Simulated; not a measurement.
Input file for the program:

Input:
```yaml
crystal:
  lattice:
    - [-3.9973372606, 3.9973372606, 2.314807402]
    - [3.9973372606, -3.9973372606, 2.314807402]
    - [3.9973372606, 3.9973372606, -2.314807402]
  atoms:
    - { symbol: Sn, position: [0.1784807613, 0.1784807613, 0.3569615226] }
    - { symbol: Sn, position: [0.1784807613, 0.8215192387, 0.0] }
    - { symbol: Sn, position: [0.8215192387, 0.1784807613, 0.0] }
    - { symbol: Sn, position: [0.8215192387, 0.8215192387, 0.6430384774] }
kpoints:
  mp_grid: { grid: [10, 10, 10] }
basis: { xc_grid: 2 }
hamiltonian:
  xc: pbesol
  pseudopotentials: { kind: paw }
scf:
  occupations: { method: gaussian, width: 0.1 }
relax:
  f_tol: 0.002
  max_steps: 60
  cell: { stress_tol: 0.004 }
output: { eigenvalues: true }
```

Output (shortened):

```
Pseudopotential: Sn, paw, valence charge 14
Functional definition: PBEsol
Crystal: 4 atoms, lattice volume = 147.951 Å³
Basis set: ecut = 420 eV, 2915 PW (Γ), exchange–correlation on 90×90×90 points (8 copies of the dense FFT grid, shifted against one another)
Bands: 34, of which v1, the nominal top of the filled ones, is band 28 counted from 1 (27 counted from 0)
Symmetry: 16 space group operations
Space group: I4/mmm (ITA 139), of the structure as read, at distance tolerance 5.3e-5 Å
k-points: 102 of 1000
SCF iter   1: F=—  HF=-23798.713332 eV  |F-HF|=—  |Δ(HF+E_count)|=         —  Δρ=2.71e-3  dr2=1.03e-2  ethr=1.77e-3  ⟨swp⟩=6.4  Hψ=15297  notcnv=0
preconditioner: auto → Kerker (q_TF=auto, 2.320 Å⁻¹)
SCF iter   2: F=—  HF=-23798.709251 eV  |F-HF|=—  |Δ(HF+E_count)|=   4.08e-3  Δρ=1.24e-3  dr2=3.34e-3  ethr=1.84e-5  ⟨swp⟩=2.8  Hψ=7161  notcnv=0
SCF iter   3: F=—  HF=-23798.708416 eV  |F-HF|=—  |Δ(HF+E_count)|=   8.35e-4  Δρ=3.42e-4  dr2=6.53e-4  ethr=5.96e-6  ⟨swp⟩=2.7  Hψ=6278  notcnv=0
SCF iter   4: F=—  HF=-23798.708271 eV  |F-HF|=—  |Δ(HF+E_count)|=   1.45e-4  Δρ=1.21e-4  dr2=1.00e-4  ethr=1.17e-6  ⟨swp⟩=2.0  Hψ=4140  notcnv=0
SCF iter   5: F=—  HF=-23798.708266 eV  |F-HF|=—  |Δ(HF+E_count)|=   5.22e-6  Δρ=7.16e-5  dr2=1.93e-5  ethr=1.79e-7  ⟨swp⟩=2.0  Hψ=4150  notcnv=0
SCF iter   6: F=—  HF=-23798.708282 eV  |F-HF|=—  |Δ(HF+E_count)|=   1.58e-5  Δρ=3.12e-5  dr2=2.81e-6  ethr=3.45e-8  ⟨swp⟩=3.0  Hψ=6230  notcnv=0
SCF iter   7: F=—  HF=-23798.708287 eV  |F-HF|=—  |Δ(HF+E_count)|=   4.89e-6  Δρ=1.13e-5  dr2=5.25e-7  ethr=5.02e-9  ⟨swp⟩=2.7  Hψ=6049  notcnv=0
SCF iter   8: F=—  HF=-23798.708287 eV  |F-HF|=—  |Δ(HF+E_count)|=   5.66e-7  Δρ=5.99e-6  dr2=1.03e-7  ethr=9.38e-10  ⟨swp⟩=2.3  Hψ=5973  notcnv=0
SCF iter   9: F=-23798.708287 eV  HF=-23798.708287 eV  |F-HF|=8.98e-9  |Δ(HF+E_count)|=   5.45e-8  Δρ=2.01e-6  dr2=1.05e-8  ethr=1.79e-10  ⟨swp⟩=9.7  Hψ=13133  notcnv=0
SCF 1 converged in 9 iterations: F = -23798.708287 eV  dr2 = 1.05e-8
relax step   1: F+E_penalty+E_count = -23798.70828729 eV  Δ(F+E_penalty+E_count) = +0.000e0 eV  max|allowed force component| = 1.255e-4 eV/Å  Δτ_max = 0.0000 Å  P = +0.016 GPa  Ω = 147.951 Å³  (9 SCF iters, dr2 threshold 1.00e-7 eV, accepted)
Crystal: 4 atoms, lattice volume = 148.059 Å³
iter 1 solved again at ethr=9.86e-9 eV; its pass at ethr=3.10e-3 eV (dr2=5.52e-6 eV) is discarded
SCF iter   1: F=—  HF=-23798.708294 eV  |F-HF|=—  |Δ(HF+E_count)|=         —  Δρ=4.73e-5  dr2=2.90e-6  ethr=9.86e-9  ⟨swp⟩=3.0  Hψ=18579  notcnv=0
preconditioner: auto → Kerker (q_TF=auto, 2.320 Å⁻¹)
SCF iter   2: F=—  HF=-23798.708292 eV  |F-HF|=—  |Δ(HF+E_count)|=   2.10e-6  Δρ=2.96e-5  dr2=1.39e-6  ethr=5.18e-9  ⟨swp⟩=1.0  Hψ=3468  notcnv=0
SCF iter   3: F=—  HF=-23798.708292 eV  |F-HF|=—  |Δ(HF+E_count)|=   1.91e-7  Δρ=4.95e-6  dr2=7.16e-8  ethr=2.47e-9  ⟨swp⟩=2.0  Hψ=4262  notcnv=0
SCF iter   4: F=—  HF=-23798.708292 eV  |F-HF|=—  |Δ(HF+E_count)|=   2.06e-8  Δρ=1.83e-6  dr2=1.29e-8  ethr=1.28e-10  ⟨swp⟩=2.0  Hψ=4280  notcnv=0
SCF iter   5: F=-23798.708292 eV  HF=-23798.708292 eV  |F-HF|=1.73e-9  |Δ(HF+E_count)|=   6.16e-9  Δρ=8.06e-7  dr2=1.89e-9  ethr=4.41e-12  ⟨swp⟩=6.1  Hψ=14198  notcnv=0
SCF 2 converged in 5 iterations: F = -23798.708292 eV  dr2 = 1.89e-9
relax step   2: F+E_penalty+E_count = -23798.70829160 eV  Δ(F+E_penalty+E_count) = -4.306e-6 eV  max|allowed force component| = 1.208e-4 eV/Å  Δτ_max = 0.0008 Å  P = -0.008 GPa  Ω = 148.059 Å³  energy of the carried Pulay correction = -1.619e-5 eV  (5 SCF …
Crystal: 4 atoms, lattice volume = 148.024 Å³
iter 1 solved again at ethr=4.93e-10 eV; its pass at ethr=3.10e-3 eV (dr2=2.76e-7 eV) is discarded
SCF iter   1: F=—  HF=-23798.708297 eV  |F-HF|=—  |Δ(HF+E_count)|=         —  Δρ=7.13e-6  dr2=7.99e-8  ethr=4.93e-10  ⟨swp⟩=3.0  Hψ=18358  notcnv=0
preconditioner: auto → Kerker (q_TF=auto, 2.320 Å⁻¹)
SCF iter   2: F=—  HF=-23798.708298 eV  |F-HF|=—  |Δ(HF+E_count)|=   7.66e-7  Δρ=4.65e-6  dr2=4.32e-8  ethr=1.43e-10  ⟨swp⟩=1.0  Hψ=3468  notcnv=0
SCF iter   3: F=—  HF=-23798.708298 eV  |F-HF|=—  |Δ(HF+E_count)|=   1.36e-9  Δρ=1.08e-6  dr2=4.71e-9  ethr=7.72e-11  ⟨swp⟩=1.4  Hψ=3515  notcnv=0
SCF iter   4: F=—  HF=-23798.708298 eV  |F-HF|=—  |Δ(HF+E_count)|=   2.43e-9  Δρ=5.72e-7  dr2=1.39e-9  ethr=8.41e-12  ⟨swp⟩=3.0  Hψ=6400  notcnv=0
SCF iter   5: F=-23798.708298 eV  HF=-23798.708298 eV  |F-HF|=1.86e-10  |Δ(HF+E_count)|=  9.39e-10  Δρ=2.08e-7  dr2=1.67e-10  ethr=1.00e-12  ⟨swp⟩=3.5  Hψ=13307  notcnv=0
SCF 3 converged in 5 iterations: F = -23798.708298 eV  dr2 = 1.67e-10
relax step   3: F+E_penalty+E_count = -23798.70829773 eV  Δ(F+E_penalty+E_count) = -6.133e-6 eV  max|allowed force component| = 4.544e-5 eV/Å  Δτ_max = 0.0001 Å  P = +0.001 GPa  Ω = 148.024 Å³  energy of the carried Pulay correction = -1.086e-5 eV  (5 SCF …
Crystal: 4 atoms, lattice volume = 148.024 Å³
iter 1 solved again at ethr=6.12e-8 eV; its pass at ethr=3.10e-3 eV (dr2=3.43e-5 eV) is discarded
SCF iter   1: F=—  HF=-23798.708310 eV  |F-HF|=—  |Δ(HF+E_count)|=         —  Δρ=8.49e-7  dr2=3.78e-10  ethr=6.12e-8  ⟨swp⟩=3.8  Hψ=26022  notcnv=0
preconditioner: auto → Kerker (q_TF=auto, 2.320 Å⁻¹)
SCF iter   2: F=—  HF=-23798.708308 eV  |F-HF|=—  |Δ(HF+E_count)|=   2.65e-6  Δρ=4.85e-7  dr2=1.72e-10  ethr=6.75e-13 (applied; sched 1.00e-12)  ⟨swp⟩=4.1  Hψ=10012  notcnv=0
SCF iter   3: F=—  HF=-23798.708308 eV  |F-HF|=—  |Δ(HF+E_count)|=  2.11e-10  Δρ=1.13e-7  dr2=6.25e-11  ethr=3.06e-13 (applied; sched 1.00e-12)  ⟨swp⟩=2.0  Hψ=4312  notcnv=0
SCF iter   4: F=—  HF=-23798.708308 eV  |F-HF|=—  |Δ(HF+E_count)|=  3.27e-11  Δρ=6.86e-8  dr2=2.86e-11  ethr=1.12e-13 (applied; sched 1.00e-12)  ⟨swp⟩=2.5  Hψ=5317  notcnv=0
SCF iter   5: F=—  HF=-23798.708308 eV  |F-HF|=—  |Δ(HF+E_count)|=  3.64e-12  Δρ=3.77e-8  dr2=7.23e-12  ethr=5.10e-14 (applied; sched 1.00e-12)  ⟨swp⟩=2.0  Hψ=4249  notcnv=0
SCF iter   6: F=—  HF=-23798.708308 eV  |F-HF|=—  |Δ(HF+E_count)|=  1.46e-11  Δρ=1.06e-8  dr2=3.75e-13  ethr=1.29e-14 (applied; sched 1.00e-12)  ⟨swp⟩=2.5  Hψ=5463  notcnv=0
SCF iter   7: F=-23798.708308 eV  HF=-23798.708308 eV  |F-HF|=0.00e0  |Δ(HF+E_count)|=  7.28e-12  Δρ=4.66e-9  dr2=9.43e-14  ethr=1.00e-12  ⟨swp⟩=5.2  Hψ=11217  notcnv=0
SCF 4 converged in 7 iterations: F = -23798.708308 eV  dr2 = 9.43e-14
relax step   4: F+E_penalty+E_count = -23798.70830751 eV  Δ(F+E_penalty+E_count) = -9.776e-6 eV  max|allowed force component| = 3.816e-5 eV/Å  Δτ_max = 0.0000 Å  P = +0.001 GPa  Ω = 148.024 Å³  stress off target by 1.43e-3 GPa  SCF on the basis re-selected at …
basis re-selected at this cell: Δ(F+E_penalty+E_count) = -9.776e-6 eV, ΔP =  0.000 GPa vs the last step
the relaxation is at rest under the 16 symmetry operations that the run kept from its start: a minimum is not shown …
SCF converged after 7 iterations
Stability not checked: this state was not tested for a lower state beside it, because too few of the mixer's solves of this state at the end of the SCF gave a …
Free energy (F): -23798.708308 eV
Harris-Foulkes:  -23798.708308 eV  (|F-HF|=0.00e0)
Internal energy: -23798.706631 eV  (E = F + TS)
E sigma→0 (E₀):  -23798.707469 eV
Entropy (-TS):   -0.001677 eV (-0.419 meV/atom)
Fermi energy:    6.736040 eV
--- Per-component energies (eV) ---
  E_band       = -550.380618
  E_kinetic    = 749.812577
  E_local      = -5022.043665  (includes V_loc(G=0)·N_el)
  E_nonlocal   = -120.958175
  E_hartree    = 2827.575546
  E_xc         = -1514.523958
  E_vxc        = -384.969079  (∫ρ·V_xc dr)
  E_paw        = -16265.530072  (= ΣΔE_a)
  E_vpaw       = -1427.373368  (= ΣTr[D̂ρ^β])
  E_aug_tail   = -0.000002  (compensation charges beyond the density's cutoff)
  E_ewald      = -4454.178241
  E_core_change = 1.139359  (= ΣΔE_core)
  E_smearing   = -0.001677  (= −TS)
  E_closure    =  0.000000  (closes the sum)
  Σ components = -23798.708308   (vs F -23798.708308, Δ=0.00e0)
  [band-id]    e_kinetic+e_local+e_nonlocal+2·e_hartree+e_vxc+e_vpaw+e_augmentation_tail = -550.380621   (vs E_band -550.380618, Δ=-3.03e-6)
--- Forces (eV/Å), atoms counted from 1 ---
  atom   1  Sn     0.00003816     0.00003816     0.00000000
  atom   2  Sn    -0.00003816     0.00003816     0.00000000
  atom   3  Sn     0.00003816    -0.00003816     0.00000000
  atom   4  Sn    -0.00003816    -0.00003816     0.00000000
  max |Σ_I F_I| component: 3.47e-18 eV/Å
--- Stress (GPa, compression-positive) ---
        0.000833       0.000000       0.000000
        0.000000       0.000833       0.000000
        0.000000       0.000000       0.001432
  P = ⅓ Tr σ = 0.0010 GPa (0.010 kbar)
--- Band table (eV; the first three rows and the last of 102) ---
  k-point 0: bands = ["-14.8479", "-14.8479", "-14.8369", "-14.8283", "-14.7955", "-14.7955", "-14.7452", "-14.6445", "-14.6393", "-14.6260", "-14.6260", "-14.6193", "-14.5216", "-14.5216", "-14.4968", "-14.4759", "-14.4759", "-14.4314", "-14.3689", …
  k-point 1: bands = ["-14.8485", "-14.8485", "-14.8409", "-14.8282", "-14.7920", "-14.7917", "-14.7426", "-14.6708", "-14.6431", "-14.6244", "-14.6232", "-14.5959", "-14.5277", "-14.5198", "-14.4880", "-14.4789", "-14.4748", "-14.4319", "-14.3714", …
  k-point 2: bands = ["-14.8501", "-14.8499", "-14.8492", "-14.8265", "-14.7841", "-14.7834", "-14.7349", "-14.7047", "-14.6441", "-14.6337", "-14.6201", "-14.5607", "-14.5368", "-14.5154", "-14.4863", "-14.4717", "-14.4712", "-14.4348", "-14.3784", …
  k-point 101: bands = ["-14.9017", "-14.8897", "-14.8170", "-14.7883", "-14.7883", "-14.7880", "-14.6928", "-14.6928", "-14.6243", "-14.6199", "-14.6199", "-14.6186", "-14.5882", "-14.4669", "-14.4613", "-14.4613", "-14.4371", "-14.4183", "-14.4160", …
--- Relaxed structure (3 steps of the walk, 3 accepted, 1 SCFs on fresh bases) ---
  F+E_penalty+E_count = -23798.70830751 eV   max|allowed force component| = 3.816e-5 eV/Å   (the final SCF, on the basis selected at the relaxed cell)
  cell:  # Å, volume = 148.0236 Å³
    - [-3.9996280916081886, 3.9996280916081886, 2.313298164452592]
    - [3.9996280916081886, -3.9996280916081886, 2.313298164452592]
    - [3.9996280916081886, 3.9996280916081886, -2.313298164452592]
  atoms:
    - { symbol: Sn, position: [0.17841191747350704, 0.17841191747350704, 0.3568238349470141] }
    - { symbol: Sn, position: [0.178411917473507, 0.8215880825264927, 0.0] }
    - { symbol: Sn, position: [0.8215880825264927, 0.178411917473507, 0.0] }
    - { symbol: Sn, position: [0.8215880825264926, 0.8215880825264926, 0.6431761650529857] }
```

Cost: around 2.4 core-minutes (rough) on shared cores.

This is a hypothetical form of tin, made by putting Sn on the sites of the body-centred tetragonal C4 structure type of carbon, and computed at zero pressure and temperature. The PBEsol relaxation kept the symmetry of its start; whether a distortion lowers the energy is not shown. Spin–orbit coupling is left out wherever it is not named.

Potentials: the later of the program's two PAW sets.

The program is a plane-wave DFT code.
